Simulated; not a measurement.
Relaxed candidate structures of C:

**A**
```
C
1.0
    2.50317     0.00000     0.00000
   -1.25159     2.16781     0.00000
    0.00000     0.00000     4.16886
C
4
Direct
  0.33333   0.66667   0.06273
  0.66667   0.33333   0.56273
  0.66667   0.33333   0.93727
  0.33333   0.66667   0.43727
```

**B**
```cif
data_C2
_chemical_formula_sum 'C2'
_space_group_name_H-M_alt 'P 1'
_space_group_IT_number 1
_cell_length_a 2.45565
_cell_length_b 2.45565
_cell_length_c 3.81561
_cell_angle_alpha 108.750
_cell_angle_beta 108.750
_cell_angle_gamma 60.001
loop_
_space_group_symop_operation_xyz
  'x, y, z'
loop_
_atom_site_label
_atom_site_type_symbol
_atom_site_fract_x
_atom_site_fract_y
_atom_site_fract_z
_atom_site_occupancy
C1 C 0.83333 0.83333 0.00001 1
C2 C 0.16667 0.16667 0.99999 1
```

**C**
```
C
1.0
    4.43602     0.00000     0.00000
   -2.21801     3.84171     0.00000
    0.00000     0.00000     2.52195
C
6
Cartesian
  0.00000   3.44137   0.63049
  1.45571   1.72069   1.89146
 -0.76230   2.12102   0.63049
  2.21801   0.40034   1.89146
  0.76230   2.12102   0.63049
  2.98031   1.72069   1.89146
```

**D**
```
CELL_PARAMETERS angstrom
      0.00000     1.78014     1.78014
      1.78014     0.00000     1.78014
      1.78014     1.78014     0.00000
ATOMIC_POSITIONS crystal
  C  0.00000 0.00000 0.00000
  C  0.25000 0.25000 0.25000
```

Problem. Rank these by energy per atom (lowest first), as r2SCAN (plane waves to 500 eV, PAW, scalar-relativistic) gives it.

Solution. B (reference), D (+0.114 eV/atom), A (+0.142 eV/atom), C (+0.430 eV/atom)

Problem. Give each candidate's band gap.

Solution. A: 3.60 eV (no spin-orbit coupling); B: no true gap (this is rhombohedral graphite, a semimetal; the run's 16×16×9 Γ-centred mesh misses the band crossing near K and so shows a false gap of 0.40 eV); C: 2.44 eV (no spin-orbit coupling); D: 4.36 eV (no spin-orbit coupling).

1 run with a doubtful electronic state, a coarser numerical grid, an end not at rest or a source that can't be used is left out. 7 generated cells of layers, chains or molecules, poorly bound without dispersion, are left out. Each run could gain symmetry but not lose that of its start, so entries can be saddle points. From databases, or of a type measured for this composition: A (P6₃/mmc, hP4, lonsdaleite), B (R-3m, rhombohedral graphite) and D (Fd-3m, cF8, diamond). C (P6₃/mmc, hP6) is a hypothetical cell placed on a structure type. Energies are at zero temperature and pressure, without zero-point motion. Each cell has its own k-point mesh; energy differences are given only to the digits this allows. No spin polarisation in the result. No dispersion correction is included, so spacings between layers, chains or molecules are soft and tend to come out too large.
